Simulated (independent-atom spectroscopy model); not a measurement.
Simulated ion backscattering from a thin film (Rutherford cross sections with L'Ecuyer screening, mean atomic weights, no energy loss or resonances); ideal resolution, and atoms about as light as the ion give no peak. Conditions: 2 MeV ⁷Li ions, scattering angle 160°.

Q: Which composition gives this spectrum?

| energy (keV) | relative intensity |
| --- | --- |
| 844 | 10.3 |
| 1699 | 100.0 |

In this model the signal per atom, relative to the largest, is 0.0516 for the peak at 844, 1.00 for the peak at 1699.

A. ErS
B. Er₂S₃
C. Er₅S₇
D. ErS₂

A: D. Assignments: 844 S, 1699 Er. Intensity over signal per atom gives S 10.3/0.0516 ≈ 200, Er 100.0/1.00 ≈ 100, in the ratio 2 : 1.
